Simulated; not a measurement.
A run. Input:

Input:
```yaml
crystal:
  lattice:
    - [3.4930858682, 0.0, 0.0]
    - [-1.7465429341, 3.0251010995, 0.0]
    - [0.0, 0.0, 5.592760772]
  atoms:
    - { symbol: Tl, position: [0.3333333333, 0.6666666667, 0.75] }
    - { symbol: Tl, position: [0.6666666667, 0.3333333333, 0.25] }
kpoints:
  mp_grid: { grid: [13, 13, 8] }
basis: { xc_grid: 2 }
hamiltonian:
  xc: pbe
  dispersion: d3bj
  pseudopotentials: { kind: paw }
scf:
  occupations: { method: gaussian, width: 0.1 }
relax:
  f_tol: 0.01
  max_steps: 60
  cell: { stress_tol: 0.008 }
output: { eigenvalues: true }
```

Output (shortened):

```
Pseudopotential: Tl, paw, valence charge 13
Functional definition: PBE
Crystal: 2 atoms, lattice volume = 59.098 Å³
Basis set: ecut = 420 eV, 1117 PW (Γ), exchange–correlation on 48×48×80 points (8 copies of the dense FFT grid, shifted against one another)
Bands: 17, of which v1, the nominal top of the filled ones, is band 13 counted from 1 (12 counted from 0)
Symmetry: 24 space group operations
Space group: P63/mmc (ITA 194), of the structure as read, at distance tolerance 3.9e-5 Å
k-points: 105 of 1352
SCF iter   1: F=—  HF=-22888.945868 eV  |F-HF|=—  |Δ(HF+E_count)|=         —  Δρ=6.44e-4  dr2=3.05e-4  ethr=1.77e-3  ⟨swp⟩=5.9  Hψ=8737  notcnv=0
preconditioner: auto → Kerker (q_TF=auto, 2.379 Å⁻¹)
SCF iter   2: F=—  HF=-22888.944090 eV  |F-HF|=—  |Δ(HF+E_count)|=   1.78e-3  Δρ=4.14e-4  dr2=1.30e-4  ethr=1.17e-6  ⟨swp⟩=2.0  Hψ=3678  notcnv=0
SCF iter   3: F=—  HF=-22888.944115 eV  |F-HF|=—  |Δ(HF+E_count)|=   2.51e-5  Δρ=1.55e-4  dr2=2.20e-5  ethr=5.00e-7  ⟨swp⟩=1.8  Hψ=1885  notcnv=0
SCF iter   4: F=—  HF=-22888.944110 eV  |F-HF|=—  |Δ(HF+E_count)|=   4.95e-6  Δρ=5.79e-5  dr2=1.11e-6  ethr=8.46e-8  ⟨swp⟩=2.8  Hψ=3138  notcnv=0
SCF iter   5: F=—  HF=-22888.944111 eV  |F-HF|=—  |Δ(HF+E_count)|=   8.27e-7  Δρ=1.64e-5  dr2=1.17e-7  ethr=4.27e-9  ⟨swp⟩=2.0  Hψ=3133  notcnv=0
SCF iter   6: F=-22888.944111 eV  HF=-22888.944111 eV  |F-HF|=1.26e-8  |Δ(HF+E_count)|=   1.54e-8  Δρ=5.77e-6  dr2=1.70e-8  ethr=3.85e-10  ⟨swp⟩=4.1  Hψ=5371  notcnv=0
SCF 1 converged in 6 iterations: F = -22888.944111 eV  dr2 = 1.70e-8
relax step   1: F+E_penalty+E_count = -22888.94411117 eV  Δ(F+E_penalty+E_count) = +0.000e0 eV  max|allowed force component| = 5.782e-17 eV/Å  Δτ_max = 0.0000 Å  P = -0.013 GPa  Ω = 59.098 Å³  (6 SCF iters, dr2 threshold 1.00e-7 eV, accepted)
Crystal: 2 atoms, lattice volume = 59.079 Å³
iter 1 solved again at ethr=8.46e-10 eV; its pass at ethr=3.10e-3 eV (dr2=2.20e-7 eV) is discarded
SCF iter   1: F=—  HF=-22888.944120 eV  |F-HF|=—  |Δ(HF+E_count)|=         —  Δρ=7.98e-6  dr2=3.77e-8  ethr=8.46e-10  ⟨swp⟩=3.2  Hψ=11684  notcnv=0
preconditioner: auto → Kerker (q_TF=auto, 2.379 Å⁻¹)
SCF iter   2: F=—  HF=-22888.944119 eV  |F-HF|=—  |Δ(HF+E_count)|=   1.19e-6  Δρ=5.30e-6  dr2=1.89e-8  ethr=1.45e-10  ⟨swp⟩=1.0  Hψ=1785  notcnv=0
SCF iter   3: F=-22888.944119 eV  HF=-22888.944119 eV  |F-HF|=6.18e-11  |Δ(HF+E_count)|=  7.02e-10  Δρ=8.33e-7  dr2=3.48e-10  ethr=8.88e-12  ⟨swp⟩=2.3  Hψ=6734  notcnv=0
SCF 2 converged in 3 iterations: F = -22888.944119 eV  dr2 = 3.48e-10
relax step   2: F+E_penalty+E_count = -22888.94411910 eV  Δ(F+E_penalty+E_count) = -7.927e-6 eV  max|allowed force component| = 4.395e-17 eV/Å  Δτ_max = 0.0000 Å  P = -0.002 GPa  Ω = 59.079 Å³  energy of the carried Pulay correction = +5.429e-6 eV  (3 SCF …
Crystal: 2 atoms, lattice volume = 59.073 Å³
iter 1 solved again at ethr=1.61e-9 eV; its pass at ethr=3.10e-3 eV (dr2=4.19e-7 eV) is discarded
SCF iter   1: F=—  HF=-22888.944123 eV  |F-HF|=—  |Δ(HF+E_count)|=         —  Δρ=7.73e-6  dr2=5.39e-8  ethr=1.61e-9  ⟨swp⟩=3.1  Hψ=11646  notcnv=0
preconditioner: auto → Kerker (q_TF=auto, 2.380 Å⁻¹)
SCF iter   2: F=—  HF=-22888.944122 eV  |F-HF|=—  |Δ(HF+E_count)|=   1.19e-6  Δρ=5.43e-6  dr2=2.80e-8  ethr=2.07e-10  ⟨swp⟩=1.0  Hψ=1785  notcnv=0
SCF iter   3: F=-22888.944122 eV  HF=-22888.944122 eV  |F-HF|=5.82e-11  |Δ(HF+E_count)|=   2.21e-9  Δρ=6.45e-7  dr2=2.83e-10  ethr=1.57e-12  ⟨swp⟩=2.9  Hψ=7266  notcnv=0
SCF 3 converged in 3 iterations: F = -22888.944122 eV  dr2 = 2.83e-10
relax step   3: F+E_penalty+E_count = -22888.94412170 eV  Δ(F+E_penalty+E_count) = -2.597e-6 eV  max|allowed force component| = 7.401e-17 eV/Å  Δτ_max = 0.0000 Å  P = +0.002 GPa  Ω = 59.073 Å³  energy of the carried Pulay correction = +7.049e-6 eV  (3 SCF …
Crystal: 2 atoms, lattice volume = 59.073 Å³
iter 1 solved again at ethr=2.55e-8 eV; its pass at ethr=3.10e-3 eV (dr2=6.63e-6 eV) is discarded
SCF iter   1: F=—  HF=-22888.944113 eV  |F-HF|=—  |Δ(HF+E_count)|=         —  Δρ=1.37e-6  dr2=4.20e-10  ethr=2.55e-8  ⟨swp⟩=3.0  Hψ=13944  notcnv=0
preconditioner: auto → Kerker (q_TF=auto, 2.380 Å⁻¹)
SCF iter   2: F=—  HF=-22888.944114 eV  |F-HF|=—  |Δ(HF+E_count)|=   6.35e-7  Δρ=8.22e-7  dr2=1.93e-10  ethr=1.61e-12  ⟨swp⟩=2.7  Hψ=3290  notcnv=0
SCF iter   3: F=—  HF=-22888.944114 eV  |F-HF|=—  |Δ(HF+E_count)|=  1.60e-10  Δρ=2.67e-7  dr2=1.96e-11  ethr=7.41e-13 (applied; sched 1.00e-12)  ⟨swp⟩=2.0  Hψ=3115  notcnv=0
SCF iter   4: F=—  HF=-22888.944114 eV  |F-HF|=—  |Δ(HF+E_count)|=  7.28e-12  Δρ=8.48e-8  dr2=3.61e-12  ethr=7.53e-14 (applied; sched 1.00e-12)  ⟨swp⟩=2.7  Hψ=3028  notcnv=0
SCF iter   5: F=-22888.944114 eV  HF=-22888.944114 eV  |F-HF|=3.64e-12  |Δ(HF+E_count)|=  3.64e-12  Δρ=1.23e-8  dr2=8.79e-14  ethr=1.00e-12  ⟨swp⟩=3.0  Hψ=7096  notcnv=0
SCF 4 converged in 5 iterations: F = -22888.944114 eV  dr2 = 8.79e-14
relax step   4: F+E_penalty+E_count = -22888.94411365 eV  Δ(F+E_penalty+E_count) = +8.048e-6 eV  max|allowed force component| = 7.401e-17 eV/Å  Δτ_max = 0.0000 Å  P = +0.002 GPa  Ω = 59.073 Å³  stress off target by 2.43e-3 GPa  SCF on the basis re-selected at …
basis re-selected at this cell: Δ(F+E_penalty+E_count) = +8.048e-6 eV, ΔP =  0.000 GPa vs the last step
the relaxation is at rest under the 24 symmetry operations that the run kept from its start: a minimum is not shown …
SCF converged after 5 iterations
Stability not checked: this state was not tested for a lower state beside it, because too few of the mixer's solves of this state at the end of the SCF gave a …
Free energy (F): -22888.944114 eV
Harris-Foulkes:  -22888.944114 eV  (|F-HF|=3.64e-12)
Internal energy: -22888.939661 eV  (E = F + TS)
E sigma→0 (E₀):  -22888.941887 eV
Entropy (-TS):   -0.004453 eV (-2.226 meV/atom)
Fermi energy:    10.020123 eV
--- Per-component energies (eV) ---
  E_band       = 5.124951
  E_kinetic    = 667.197578
  E_local      = -1786.201980  (includes V_loc(G=0)·N_el)
  E_nonlocal   = 634.267573
  E_hartree    = 659.723426
  E_xc         = -461.576607
  E_vxc        = -284.421970  (∫ρ·V_xc dr)
  E_paw        = -20328.101424  (= ΣΔE_a)
  E_vpaw       = -545.163163  (= ΣTr[D̂ρ^β])
  E_aug_tail   = 0.000068  (compensation charges beyond the density's cutoff)
  E_ewald      = -2273.585219
  E_disp       = -0.663076  (pairwise vdW)
  E_smearing   = -0.004453  (= −TS)
  E_closure    = 0.000000  (closes the sum)
  Σ components = -22888.944114   (vs F -22888.944114, Δ=0.00e0)
  [band-id]    e_kinetic+e_local+e_nonlocal+2·e_hartree+e_vxc+e_vpaw+e_augmentation_tail = 5.124958   (vs E_band 5.124951, Δ=6.61e-6)
--- Forces (eV/Å), atoms counted from 1 ---
  atom   1  Tl     0.00000000     0.00000000     0.00000000
  atom   2  Tl     0.00000000     0.00000000     0.00000000
  max |Σ_I F_I| component: 9.25e-18 eV/Å
--- Stress (GPa, compression-positive) ---
        0.002434       0.000000       0.000000
        0.000000       0.002434       0.000000
        0.000000       0.000000       0.000085
  P = ⅓ Tr σ = 0.0017 GPa (0.017 kbar)
--- Band table (eV; the first three rows and the last of 105) ---
  k-point 0: bands = ["-1.7885", "-1.5897", "-1.5729", "-1.5729", "-1.5245", "-1.5245", "-1.4637", "-1.4637", "-1.1532", "-1.1532", "0.1364", "4.8332", "7.2480", "17.7321", "17.7321", "19.7380", "19.7380"]
  k-point 1: bands = ["-1.7786", "-1.5922", "-1.5876", "-1.5876", "-1.5328", "-1.5328", "-1.4353", "-1.4353", "-1.1586", "-1.1586", "0.2195", "4.2396", "8.0077", "17.7990", "17.7990", "19.4384", "19.6597"]
  k-point 2: bands = ["-1.7508", "-1.6068", "-1.6068", "-1.6034", "-1.5541", "-1.5541", "-1.3771", "-1.3771", "-1.1759", "-1.1759", "0.4738", "3.2445", "9.5003", "17.3953", "17.9944", "17.9944", "19.4308"]
  k-point 104: bands = ["-1.7285", "-1.7285", "-1.5211", "-1.5211", "-1.4346", "-1.4346", "-1.3550", "-1.3550", "-1.1381", "-1.1381", "5.7333", "5.7333", "9.0480", "9.0480", "10.4585", "10.4585", "17.3137"]
--- Relaxed structure (3 steps of the walk, 3 accepted, 1 SCFs on fresh bases) ---
  F+E_penalty+E_count = -22888.94411365 eV   max|allowed force component| = 7.401e-17 eV/Å   (the final SCF, on the basis selected at the relaxed cell)
  cell:  # Å, volume = 59.0734 Å³
    - [3.4934542093932195, 0.0, 0.0]
    - [-1.7467271046966097, 3.0254200922922103, 0.0]
    - [0.0, 0.0, 5.589222861858698]
  atoms:
    - { symbol: Tl, position: [0.33333333333333337, 0.6666666666666667, 0.7500000000000001] }
    - { symbol: Tl, position: [0.6666666666666667, 0.33333333333333337, 0.25000000000000006] }
```

Cost: roughly 18 core-seconds on shared cores.

Space group P6_3/mmc (hcp (Mg type)). The cell was relaxed with PBE+D3(BJ) under the symmetry of its start. The pairwise dispersion correction was not fitted to metals. Scalar-relativistic: spin–orbit coupling is off unless named, which matters more the heavier the elements.

Potentials: the later of the program's two PAW sets.

The program is a plane-wave DFT code.
